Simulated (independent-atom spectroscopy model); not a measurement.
Calculated: specular X-ray reflectivity by Parratt recursion with Névot-Croce roughness and Henke factors; no beam divergence or background; θ is the grazing angle of incidence, not 2θ. Photon energy 8047.8 eV (λ = 1.5406 Å).

Question: A film of GaP lies on GaN (density 6.15 g/cm³, roughness 0.47 nm). What thickness, density and surface roughness give this curve?

```csv
θ (°),log₁₀ R
0.07,-0.01
0.09,-0.01
0.11,-0.01
0.13,-0.01
0.15,-0.02
0.17,-0.02
0.19,-0.02
0.21,-0.03
0.23,-0.04
0.25,-0.06
0.27,-0.18
0.29,-0.26
0.31,-0.66
0.33,-0.28
0.35,-1.01
0.37,-1.70
0.39,-1.10
0.41,-1.39
0.43,-2.89
0.45,-1.84
0.47,-1.60
0.49,-1.92
0.51,-3.14
0.53,-2.27
0.55,-1.97
0.57,-2.19
0.59,-3.08
0.61,-2.81
0.63,-2.33
0.65,-2.38
0.67,-2.92
0.69,-3.55
0.71,-2.74
0.73,-2.59
0.75,-2.86
0.77,-3.75
0.79,-3.31
0.81,-2.87
0.83,-2.90
0.85,-3.39
```

Answer: The curve was made with thickness 45.5 nm, density 3.83 g/cm³ and roughness 0.53 nm. In a fit the fringe spacing fixes the thickness, the fringe contrast the density (the film is lighter than the substrate, whose critical angle can dominate), and the decay at high angle the roughness. Three successive clear minima on this grid, from 0.59° to 0.77°, give λ/(2Δsin θ) ≈ 49 nm without a refraction correction.
